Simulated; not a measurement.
RhCl$_{3}$:
```
RhCl3
1.0
    2.98852     5.17658     0.00000
   -2.98852     5.17658     0.00000
   -1.89584     0.00000     5.72135
Rh Cl
2 6
Direct
  0.83339   0.83339   0.00000
  0.16661   0.16661   0.00000
  0.57240   0.07770   0.22890
  0.42760   0.92230   0.77110
  0.07770   0.57240   0.77110
  0.92230   0.42760   0.22890
  0.77766   0.22234   0.76945
  0.22234   0.77766   0.23055
```

Relaxed with r²SCAN+D4.

Give charges and volumes of the independent atoms from Bader basins, plane-wave PAW r²SCAN+D4.



```json
[
 {"atom": "Rh1", "Bader charge (e)": "+1.01", "Bader volume (Å³)": "13.1"},
 {"atom": "Cl3", "Bader charge (e)": "-0.34", "Bader volume (Å³)": "24.9"},
 {"atom": "Cl7", "Bader charge (e)": "-0.34", "Bader volume (Å³)": "25.6"}
]
```

Space group C2/m. The workflow started from a Materials Project entry (that database holds measured and hypothetical structures alike); the Crystallography Open Database files this formula in space group No. 12, but the cells were not matched. Its standing as an ambient phase is unchecked. The cell was relaxed with r²SCAN+D4 under the symmetry of its start; whether a distortion lowers the energy is not shown. No spin polarisation was allowed.

Potentials: the later of the program's two PAW sets.
